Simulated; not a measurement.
Given:

CdS:
```yaml
crystal:
  lattice:
    - [4.16359, 0.00000, 0.00000]
    - [-2.08179, 3.60577, 0.00000]
    - [0.00000, 0.00000, 6.76711]
  atoms:
    - { symbol: Cd, position: [0.66667, 0.33333, 0.00099] }
    - { symbol: Cd, position: [0.33333, 0.66667, 0.50099] }
    - { symbol: S, position: [0.66667, 0.33333, 0.62421] }
    - { symbol: S, position: [0.33333, 0.66667, 0.12421] }
```

This is the r²SCAN-relaxed structure.

Q: All from DFT-r²SCAN with PAW potentials, unless another level is named. Estimate the Bader charges.

A: Cd +0.95, S -0.95 e.

Space group P6_3mc (wurtzite). Symmetry was held in the r²SCAN relaxation.

Potentials: the later of the program's two PAW sets.
